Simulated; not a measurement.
Q: Free-standing sheets of BrGe, capped honeycomb (chair)-type layer and ISi, capped honeycomb (chair)-type layer are relaxed with DFT-r²SCAN+D4 with PAW potentials, and their levels computed with HSE06. Aligned at the vacuum level, what band offsets and what type of junction result?

A: BrGe: VBM -6.16, CBM -5.29 eV; ISi: VBM -5.17, CBM -3.75 eV. Valence offset 0.99 eV (ISi higher), conduction offset 1.54 eV (BrGe lower): type III (broken gap).

Mismatch of the primitive lattice constants: 4.110 against 4.020 Å, 2.2 %.

Natural alignment of Kohn–Sham levels: no interface dipole, strain or quasiparticle shift.

All cells were relaxed under the symmetry of their starts (and spin orders); stability against distortions was not tested throughout. Scalar-relativistic: spin–orbit coupling is off unless named, which matters more the heavier the elements. Constructed layers (a layer type filled with these elements): BrGe, capped honeycomb (chair)-type layer; ISi, capped honeycomb (chair)-type layer.

Potentials: the later of the program's two PAW sets.
